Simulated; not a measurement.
## GeS₃: competing structures

The calculation used DFT PBE, scalar-relativistic, plane waves, PAW. All cells share a 420 eV cutoff and Γ-centred k meshes spaced at most about 0.3 Å⁻¹ (about 0.25 or finer for metals, 2π included). No spin polarisation.

Energies over the elements count from the elements' standard structures at the same level, with no fitted energy shifts.

These are static total energies at zero pressure. The comparison covers the computed candidates alone. The reference form of S is held partly by dispersion forces, which this level lacks.

Invented guesses were relaxed alike, and ends that match in structure were merged. ΔE counts from the first row. Coordination counts S atoms around Ge (those within 1.25 times the shortest such distance or 1.15 times the sum of covalent radii; the shortest distance is added where it is long for a bond). The ends were matched against large subsets of the Crystallography Open Database and the Materials Project, so a missing match doesn't prove that a structure is unreported.

```json
{"#": "1", "reached from": "Sb3Au type (Im-3m)", "type and space group": "Im-3m (No. 229)", "atoms": "4", "Å³/atom": "18.6", "coordination": "Ge 6", "ΔE (meV/atom)": "0", "gap on mesh (eV)": "0.00", "in databases": "no match"}
{"#": "2", "reached from": "AlF3 type (R-3c)", "type and space group": "R-3c (No. 167)", "atoms": "8", "Å³/atom": "18.7", "coordination": "Ge 6", "ΔE (meV/atom)": "84", "gap on mesh (eV)": "0.00", "in databases": "no match"}
{"#": "3", "reached from": "Cu3Au (L1_2) type (Pm-3m)", "type and space group": "Pm-3m (No. 221)", "atoms": "4", "Å³/atom": "17.6", "coordination": "Ge 12 from 2.9 Å", "ΔE (meV/atom)": "546", "gap on mesh (eV)": "0.00", "in databases": "no match"}
```

The lowest: Space group Im-3m (No. 229), cubic, a = 5.299 Å. Ge is surrounded by 6 S at 2.65 Å; around S lie 2 Ge at 2.65 Å and 4 S at 2.65 Å. Its energy over the elements is +0.25 eV/atom. A positive value: parting into the elements would lower its energy. An observed structure of this formula, if there is one, may be missing.

Space group Im-3m (No. 229). a = 5.299 Å, b = 5.299 Å, c = 5.299 Å, α = 90.00°, β = 90.00°, γ = 90.00°
| atom | site | symmetry | x | y | z |
| --- | --- | --- | --- | --- | --- |
| Ge | 2a | m-3m | 0.0000 | 0.0000 | 0.0000 |
| S | 6b | 4/mm.m | 0.5000 | 0.0000 | 0.0000 |

The second: Space group R-3c (No. 167), trigonal, a = 6.106 Å, c = 13.874 Å. Around Ge lie 6 S at 2.44 Å; around S lie 2 Ge at 2.44 Å. Counting S atoms around Ge, the first and the second both have Ge 6. Cells relaxed within their symmetry can be saddle points. Some candidate types were left out of the draw beforehand, so a known form may be missing.
